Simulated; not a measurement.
OsC:
```
CELL_PARAMETERS angstrom
      0.00000     2.28296     2.28296
      2.28296     0.00000     2.28296
      2.28296     2.28296     0.00000
ATOMIC_POSITIONS crystal
  Os 0.00000 0.00000 0.00000
  C  0.25000 0.25000 0.25000
```

Relaxed with PBEsol. Special points in fractions of this cell's reciprocal vectors: Γ (0.000, 0.000, 0.000); X (0.500, 0.000, 0.500); U (0.625, 0.250, 0.625); K (0.375, 0.375, 0.750); L (0.500, 0.500, 0.500); W (0.500, 0.250, 0.750).

Problem. List the band energies nearest the valence-band maximum at these points for plane-wave PAW PBEsol.

Solution. In eV from the valence-band maximum; about four levels below and three above (degenerate sets whole), none deeper than 8.9 eV; … stands for higher levels left out; points with the same levels are listed once.

```json
[
 {"k": "Γ", "below": "-6.42 -6.42 -6.42 -1.35 -1.35", "above": "3.46 …"},
 {"k": "X", "below": "-3.32 -3.32 -2.71 0.00", "above": "0.88 …"},
 {"k": "U", "below": "-4.13 -3.93 -3.30 -0.89", "above": "0.73 3.10 …"},
 {"k": "L", "below": "-5.70 -5.70 -0.59 -0.59", "above": "0.13 …"},
 {"k": "W", "below": "-5.22 -4.00 -2.28 -1.20", "above": "0.35 2.43 …"}
]
```

Space group F-43m (zinc blende). The start of the workflow was typed in or built on a structure type; neither database checked (COD, Materials Project) lists it. Whether it is the stable phase at ambient conditions was not checked. The PBEsol relaxation kept the symmetry of its start. At this level the phase is mechanically unstable. The run is not spin-polarised. Its formation energy is positive at this level, so the cell may be metastable or incomplete. Spin–orbit coupling is left out wherever it is not named.

Potentials: the earlier of the program's two PAW sets. The files were generated under PBE; for other functionals the program regenerates the frozen cores, and for LDA and PBEsol the local potential too.
